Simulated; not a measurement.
CuCl:
```
CELL_PARAMETERS angstrom
      0.00000     2.67873     2.67873
      2.67873     0.00000     2.67873
      2.67873     2.67873     0.00000
ATOMIC_POSITIONS crystal
  Cu 0.00000 0.00000 0.00000
  Cl 0.75000 0.75000 0.75000
```

x, y and z are the axes in which the lattice vectors are written.

Question: Give the high-frequency dielectric tensor and the Born effective charge tensors of the independent atoms from DFPT, the unnamed program at the r²SCAN level (PAW).

Answer: 
ε∞:
```
4.50  0.00  0.00
0.00  4.50  0.00
0.00  0.00  4.50
```
Z* of atom 1 (Cu), rows: field, columns: displacement, in e:
```
1.03  0.00  0.00
0.00  1.03  0.00
0.00  0.00  1.03
```
Z* of atom 2 (Cl), rows: field, columns: displacement, in e:
```
-1.03   0.00   0.00
 0.00  -1.03   0.00
 0.00   0.00  -1.03
```

Static charges for comparison (Bader): Cu1 +0.65, Cl2 -0.65 e. Born charges measure polarisation by displacement and can exceed these by far.

Space group F-43m (zinc blende). Symmetry was held in the r²SCAN relaxation; phonons on a q-mesh show no instability. The run is not spin-polarised.

Potentials: the later of the program's two PAW sets.
